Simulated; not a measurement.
## Run record: NiCl$_{2}$

We look at NiCl$_{2}$: the coordinates of a database entry, unrelaxed (space group R-3m), with 3 atoms per cell. Forces or pressure are large there, so the entry is far from the computed equilibrium and may be faulty or of a sample under other conditions. Source: COD entry 9009132; it may be a high-temperature, high-pressure or metastable form.

Computed with DFT, r2SCAN, PAW, plane waves, scalar-relativistic.

Input file:

```yaml
crystal:
  lattice:
    - [1.77150043, 1.02277625, 5.77833]
    - [-1.77150043, 1.02277625, 5.77833]
    - [0.0, -2.0455525, 5.77833]
  atoms:
    - { symbol: Ni, position: [0.0, 0.0, 0.0], spin: 0.2 }
    - { symbol: Cl, position: [0.25, 0.25, 0.25] }
    - { symbol: Cl, position: [0.75, 0.75, 0.75] }
magnetization:
  spin_polarized: true
hamiltonian:
  xc: r2scan
  pseudopotentials: { kind: paw }
basis:
  ecutwfc: 500
kpoints:
  mp_grid: { grid: [7, 7, 7] }
scf:
  occupations: { method: gaussian, width: 0.03 }
  lower_state_search: "off"
output:
  forces: true
  stress: true
```

The run was started with:
```sh
dft run input.yaml --threads 2 --pin off --max-ram 5120MiB --backend cpu --events-out ev --progress --plain --runs-dir out
```

Program output, abridged:

```
basis.fft_grid_basis auto: the FFT boxes are laid along the combinations [[1, 0, -1], [0, 1, -1], [0, 0, 1]] of the cell's own vectors, 3.543, 3.543 and 6.130 Å long. The dense box has 27×27×45 points. Along the cell's own vectors, as sized, it would have 45×45×45, 2.78 times as many. [...]
Pseudopotentials: kind: paw
Pseudopotential: Ni, paw, valence charge 18, recommended cutoff 500 eV (meta_gga), Ni.paw
Pseudopotential: Cl, paw, valence charge 7, recommended cutoff 500 eV (meta_gga), Cl.paw
Functional definition: r2SCAN
Crystal: 3 atoms, lattice volume = 62.817 Å³
Basis set: ecut = 500 eV, 1617 PW (Γ), FFT grids on a1−a3, a2−a3, a3, exchange–correlation on 108×108×180 points (64 copies of the dense FFT grid, shifted against one another)
Bands: 21, of which v1, the nominal top of the filled ones, is band 16 counted from 1 (15 counted from 0)
Symmetry: 12 space group operations
Space group: R-3m (ITA 166), of the structure as read, at distance tolerance 4.0e-5 Å
Magnetic group: BNS 166.97 (UNI 1327), of the structure as read, at distance tolerance 4.0e-5 Å
k-points: 44 of 343
Non-local potential: Ni, projectors of the file, l = 0: 3, l = 1: 2, l = 2: 3, l = 3: 1
Non-local potential: Cl, projectors of the file, l = 0: 2, l = 1: 2, l = 2: 2
PAW frozen core: Ni, regenerated for the run's functional (the file was generated under x = pbe(κ = 0.804, μ = 0.2195149727645171), c = pbe(β = 0.06672455060314922))
PAW frozen core: Cl, regenerated for the run's functional (the file was generated under x = pbe(κ = 0.804, μ = 0.2195149727645171), c = pbe(β = 0.06672455060314922))
Initial density: superposition of atomic densities (chi_scale 0.1, normalization cell, long waves kept (reshape's long-wave potential 0.27 eV rms))
Starting moments: Σ|m| = 0.2 μB on 1 of 3 sites
Initial wavefunctions: pseudopotential atomic-orbital guess
Functional: x = r2scan, c = r2scan; τ floored in thin density (d = 2e-4 eV/Å³)
SCF iter   1: F=-7958.732418 eV  HF=-8026.850774 eV  |F-HF|=6.81e1  |Δ(HF+E_count)|=         —  Δρ=1.81e-1 (↑1.59e-1 ↓1.81e-1)  dr2=7.16e1  dr2_τ=1.10e-1  dr2_m=6.82e-2  M=0.042 μB ∫|m|=0.045 μB  β_m=0.30  ethr=3.10e-3  ⟨swp⟩=5.9  Hψ=8951  notcnv=0
preconditioner: auto → Kerker (q_TF=auto, 2.438 Å⁻¹)  [metal: Δε(μ)=0.003 eV  Ē_g=12.925 eV  σ=0.030 eV  W_gap=0.06  n_scr=16 (ndim 8)  ℏωp=23.0 eV  f_vac=0.047  D(μ)=6.72/eV (n_scr^D=98)]
spin=Collinear: Kerker preconditioning applied to the charge; magnetization (m = ρ↑ − ρ↓) channel mixes plain (no charge-response kernel on spin).
SCF iter   2: F=-8010.125904 eV  HF=-8014.883100 eV  |F-HF|=4.76e0  |Δ(HF+E_count)|=    1.20e1  Δρ=3.11e-2 (↑3.02e-2 ↓3.11e-2)  dr2=5.09e0  dr2_τ=7.61e-2  dr2_m=2.74e-2  M=0.357 μB ∫|m|=0.357 μB  β_m=1.00  ethr=3.10e-3  ⟨swp⟩=4.0  Hψ=6028  notcnv=0  defer=69  κ⁻¹=1.0e0(r=1)
SCF iter   3: F=-8012.973959 eV  HF=-8013.952154 eV  |F-HF|=9.78e-1  |Δ(HF+E_count)|=   9.31e-1  Δρ=4.46e-2 (↑3.44e-2 ↓4.46e-2)  dr2=1.60e0  dr2_τ=9.53e-3  dr2_m=6.70e-1  M=1.099 μB ∫|m|=1.103 μB  β_m=1.00  ethr=3.10e-3  ⟨swp⟩=2.8  Hψ=4102  notcnv=0  defer=56  κ⁻¹=7.5e-3(r=2)
SCF iter   4: F=-8014.978125 eV  HF=-8013.749782 eV  |F-HF|=1.23e0  |Δ(HF+E_count)|=   2.02e-1  Δρ=5.68e-2 (↑4.42e-2 ↓5.68e-2)  dr2=3.22e-1  dr2_τ=1.48e-2  dr2_m=1.42e0  M=2.000 μB ∫|m|=2.017 μB  β_m=1.00  ethr=3.10e-3  ⟨swp⟩=2.9  Hψ=4788  notcnv=0  defer=46  κ⁻¹=1.9e-4(r=3)
SCF iter   5: F=-8015.004263 eV  HF=-8013.360369 eV  |F-HF|=1.64e0  |Δ(HF+E_count)|=   3.89e-1  Δρ=2.42e-2 (↑7.28e-3 ↓2.42e-2)  dr2=4.96e-1  dr2_τ=3.88e-3  dr2_m=8.76e-2  M=2.000 μB ∫|m|=2.050 μB  β_m=1.00  ethr=1.01e-3  ⟨swp⟩=3.1  Hψ=4278  notcnv=0  defer=46  κ⁻¹=2.7e-5(r=4)
SCF iter   6: F=-8015.224393 eV  HF=-8013.829627 eV  |F-HF|=1.39e0  |Δ(HF+E_count)|=   4.69e-1  Δρ=4.29e-3 (↑4.29e-3 ↓3.47e-3)  dr2=4.63e-2  dr2_τ=7.07e-4  dr2_m=3.89e-4  M=2.000 μB ∫|m|=2.051 μB  β_m=1.20  ethr=1.01e-3  ⟨swp⟩=2.7  Hψ=3855  notcnv=0  defer=77
Mixer restart at iter 6: flushing history
spin-set hold released at iteration 6 (site moments contracting): the magnetisation degrees of freedom join the quasi-Newton model from the next iteration; the mixer history was flushed
SCF iter   7: F=-8015.270085 eV  HF=-8014.546594 eV  |F-HF|=7.23e-1  |Δ(HF+E_count)|=   7.17e-1  Δρ=3.39e-3 (↑2.90e-3 ↓3.39e-3)  dr2=2.44e-2  dr2_τ=1.74e-4  dr2_m=1.39e-3  M=2.000 μB ∫|m|=2.061 μB  β_m=1.20  ethr=1.45e-4  ⟨swp⟩=2.1  Hψ=3898  notcnv=0  defer=77  κ⁻¹=1.0e0(r=1)
SCF iter   8: F=-8015.299622 eV  HF=-8015.043224 eV  |F-HF|=2.56e-1  |Δ(HF+E_count)|=   4.97e-1  Δρ=2.64e-3 (↑2.14e-3 ↓2.64e-3)  dr2=1.68e-2  dr2_τ=5.74e-5  dr2_m=5.71e-4  M=2.000 μB ∫|m|=2.071 μB  β_m=1.20  ethr=7.64e-5  ⟨swp⟩=2.5  Hψ=4024  notcnv=0  defer=77  κ⁻¹=1.9e-1(r=2)
SCF iter   9: F=-8015.313422 eV  HF=-8015.294954 eV  |F-HF|=1.85e-2  |Δ(HF+E_count)|=   2.52e-1  Δρ=1.65e-3 (↑1.49e-3 ↓1.65e-3)  dr2=4.85e-3  dr2_τ=3.49e-5  dr2_m=2.83e-4  M=2.000 μB ∫|m|=2.081 μB  β_m=1.20  ethr=5.24e-5  ⟨swp⟩=3.0  Hψ=4449  notcnv=0  defer=77  κ⁻¹=3.3e-2(r=3)
[... 1 iterations left out ...]
SCF iter  11: F=-8015.315697 eV  HF=-8015.294956 eV  |F-HF|=2.07e-2  |Δ(HF+E_count)|=   7.56e-5  Δρ=9.15e-4 (↑2.99e-4 ↓9.15e-4)  dr2=6.90e-4  dr2_τ=6.49e-6  dr2_m=1.13e-4  M=2.000 μB ∫|m|=2.080 μB  β_m=1.20  ethr=4.46e-6  ⟨swp⟩=2.0  Hψ=3418  notcnv=0  defer=77  κ⁻¹=6.7e-3(r=5)
SCF iter  12: F=-8015.316361 eV  HF=-8015.305197 eV  |F-HF|=1.12e-2  |Δ(HF+E_count)|=   1.02e-2  Δρ=5.61e-4 (↑2.60e-4 ↓5.61e-4)  dr2=3.41e-4  dr2_τ=2.15e-6  dr2_m=6.12e-5  M=2.000 μB ∫|m|=2.081 μB  β_m=1.20  ethr=2.16e-6  ⟨swp⟩=2.0  Hψ=3619  notcnv=0  defer=77  κ⁻¹=1.1e-3(r=6)
SCF iter  13: F=-8015.316854 eV  HF=-8015.313231 eV  |F-HF|=3.62e-3  |Δ(HF+E_count)|=   8.03e-3  Δρ=2.32e-4 (↑1.75e-4 ↓2.32e-4)  dr2=1.12e-4  dr2_τ=9.20e-7  dr2_m=6.96e-6  M=2.000 μB ∫|m|=2.079 μB  β_m=1.20  ethr=1.07e-6  ⟨swp⟩=2.0  Hψ=3619  notcnv=0  defer=77  κ⁻¹=2.7e-4(r=7)
SCF iter  14: F=-8015.317063 eV  HF=-8015.316750 eV  |F-HF|=3.13e-4  |Δ(HF+E_count)|=   3.52e-3  Δρ=1.40e-4 (↑1.40e-4 ↓1.13e-4)  dr2=4.41e-5  dr2_τ=3.21e-7  dr2_m=5.23e-7  M=2.000 μB ∫|m|=2.078 μB  β_m=1.20  ethr=3.48e-7  ⟨swp⟩=2.0  Hψ=3628  notcnv=0  defer=77  κ⁻¹=2.6e-4(r=8)
SCF iter  15: F=-8015.317097 eV  HF=-8015.317097 eV  |F-HF|=2.90e-7  |Δ(HF+E_count)|=   3.47e-4  Δρ=8.22e-5 (↑8.22e-5 ↓7.15e-5)  dr2=9.50e-6  dr2_τ=6.67e-8  dr2_m=1.51e-7  M=2.000 μB ∫|m|=2.078 μB  β_m=1.20  ethr=1.38e-7  ⟨swp⟩=2.0  Hψ=3267  notcnv=0  defer=77  κ⁻¹=8.2e-5(r=8)
SCF iter  16: F=-8015.317091 eV  HF=-8015.316954 eV  |F-HF|=1.37e-4  |Δ(HF+E_count)|=   1.43e-4  Δρ=2.92e-5 (↑2.18e-5 ↓2.92e-5)  dr2=3.91e-7  dr2_τ=1.32e-8  dr2_m=2.92e-7  M=2.000 μB ∫|m|=2.079 μB  β_m=1.20  ethr=2.97e-8  ⟨swp⟩=2.0  Hψ=3179  notcnv=0  defer=77  κ⁻¹=2.6e-5(r=8)
SCF iter  17: F=-8015.317095 eV  HF=-8015.317020 eV  |F-HF|=7.52e-5  |Δ(HF+E_count)|=   6.58e-5  Δρ=3.22e-5 (↑1.42e-5 ↓3.22e-5)  dr2=5.56e-7  dr2_τ=1.03e-8  dr2_m=2.55e-7  M=2.000 μB ∫|m|=2.079 μB  β_m=1.20  ethr=1.22e-9  ⟨swp⟩=2.1  Hψ=3180  notcnv=0  defer=77  κ⁻¹=6.6e-6(r=8)
SCF iter  18: F=-8015.317099 eV  HF=-8015.317091 eV  |F-HF|=8.37e-6  |Δ(HF+E_count)|=   7.11e-5  Δρ=1.59e-5 (↑6.62e-6 ↓1.59e-5)  dr2=1.85e-7  dr2_τ=1.64e-9  dr2_m=2.92e-8  M=2.000 μB ∫|m|=2.079 μB  β_m=1.20  ethr=1.22e-9  ⟨swp⟩=3.1  Hψ=3900  notcnv=0  defer=77  κ⁻¹=8.4e-6(r=8)
SCF iter  19: F=-8015.317100 eV  HF=-8015.317098 eV  |F-HF|=1.46e-6  |Δ(HF+E_count)|=   7.35e-6  Δρ=1.22e-5 (↑4.92e-6 ↓1.22e-5)  dr2=1.27e-7  dr2_τ=5.96e-10  dr2_m=1.15e-8  M=2.000 μB ∫|m|=2.079 μB  β_m=1.20  ethr=3.13e-10  ⟨swp⟩=4.4  Hψ=6475  notcnv=0  κ⁻¹=1.5e-5(r=8)
SCF iter  20: F=-8015.317100 eV  HF=-8015.317100 eV  |F-HF|=1.93e-9  |Δ(HF+E_count)|=   1.57e-6  Δρ=2.02e-6 (↑1.71e-6 ↓2.02e-6)  dr2=6.64e-9  dr2_τ=7.63e-11  dr2_m=3.27e-10  M=2.000 μB ∫|m|=2.079 μB  ethr=3.13e-10  ⟨swp⟩=4.0  Hψ=6420  notcnv=0
SCF 1 converged in 20 iterations: F = -8015.317100 eV  dr2 = 6.64e-9
  greatest PAW one-centre occupation: 1.003 electrons in one spin orbital (limit 2), on the Ni atom at site 0 (counted from 0), in its partial waves of l = 1
this state was not tested for a lower state beside it, because the mixer in use, unlike msr1, does not test its closes by its own steps (another_mixer; see scf.mixing.algorithm and scf.lower_state_search)
SCF converged after 20 iterations
Magnetization: 2.0000 μB (17.0000 up, 15.0000 down)
Absolute magnetization: 2.0768 μB (∫|ρ↑−ρ↓|, with the PAW one-centre terms)
Spin contamination: 0.0035 ħ² per cell (⟨S²⟩ above its minimum at these occupations)
Per-site moments (μB) at R_I (Å): [(1.6337, 1.0329), (0.1619, 1.0329), (0.1619, 1.0329)]
Free energy (F): -8015.317100 eV
Harris-Foulkes:  -8015.317100 eV  (|F-HF|=1.93e-9)
Internal energy: -8015.317100 eV  (E = F + TS)
E sigma→0 (E₀):  -8015.317100 eV
Fermi energy:    5.106797 eV
--- Per-component energies (eV) ---
  E_band       = -577.204562
  E_kinetic    = 592.634365
  E_local      = -6102.845382  (includes V_loc(G=0)·N_el)
  E_nonlocal   = 704.821500
  E_hartree    = 2571.079819
  E_xc         = -282.335650
  E_vxc        = -378.278767  (∫ρ·V_xc dr)
  E_paw        = -2981.686858  (= ΣΔE_a)
  E_vpaw       = -557.236452  (= ΣTr[D̂ρ^β])
  E_aug_tail   = 0.000297  (compensation charges beyond the density's cutoff)
  E_vtau       = 21.545369  (kinetic-family band-sum trace: ∫τ·v_τ [+ j·A + Jᵃ·Aᵃ] dr)
  E_ewald      = -2516.412308
  E_core_change = -0.572882  (= ΣΔE_core)
  E_smearing   = -0.000000  (= −TS)
  E_closure    = 0.000000  (closes the sum)
  Σ components = -8015.317100   (vs F -8015.317100, Δ=0.00e0)
--- Forces (eV/Å), atoms counted from 1 ---
  atom   1  Ni    -0.00000000     0.00000000     0.00000000
  atom   2  Cl     0.00000000    -0.00000000     1.25051335
  atom   3  Cl    -0.00000000     0.00000000    -1.25051335
  max |Σ_I F_I| component: 2.22e-16 eV/Å
--- Stress (GPa, compression-positive) ---
       -5.414453       0.000000       0.000000
        0.000000      -5.414453      -0.000000
        0.000000      -0.000000      -7.027484
  P = ⅓ Tr σ = -5.9521 GPa (-59.521 kbar)
```

A semilocal functional without U tends to delocalise d and f electrons, and can give a metal where the real compound is an insulator. 

The run took 21 s on 2 threads of Arm Neoverse V1, on a shared host, peak memory 0.56 GiB.
